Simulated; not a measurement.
Each is relaxed and computed with r²SCAN in a plane-wave PAW code. Which is the only metal?
A) LiF, rock salt
B) LiC6, P6/mmm (Li on 1a, C on 6k)
C) SiC, zinc blende
D) LiCl, wurtzite

B, LiC6, P6/mmm (Li on 1a, C on 6k). LiC6: metal; SiC: gap 1.71 eV (indirect); LiCl: gap 6.68 eV (direct); LiF: gap 10.33 eV. Not the usual ambient phase: LiCl, wurtzite. Standing as an ambient phase not checked: LiC6, P6/mmm (Li on 1a, C on 6k). All cells were relaxed under the symmetry of their starts (and spin orders); stability against distortions was not tested throughout.

Potentials: the later of the program's two PAW sets.
